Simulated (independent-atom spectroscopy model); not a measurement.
Simulated microprobe data: single-scattering Monte Carlo (8000 tracks, Dirac elastic cross sections, Joy-Luo stopping), k-ratios against notional pure-element standards, absorption on the way out, no fluorescence or Coster-Kronig feeding. H to Be give no line.

Question: At 20 keV and take-off angle 40° a compound of density 10.507 g/cm³ gives the k-ratios Ho Lα 0.573, Tl Mα 0.294. It holds only these elements. What is its simplest formula?

Answer: The composition follows by iterating the matrix correction: Ho₅Tl₃, with mass fractions Ho 57.4 %, Tl 42.6 %. The matrix corrections, mass fraction over k-ratio, are Ho 1.00, Tl 1.45; the escaping fractions of the generated X-rays are Ho 0.91, Tl 0.48.

Run: 0.78 s of CPU time on 1 thread of Intel(R) Xeon(R) Processor @ 2.60GHz (shared host), peak memory 0.87 GiB. The time includes the standards where they had not yet been cached.
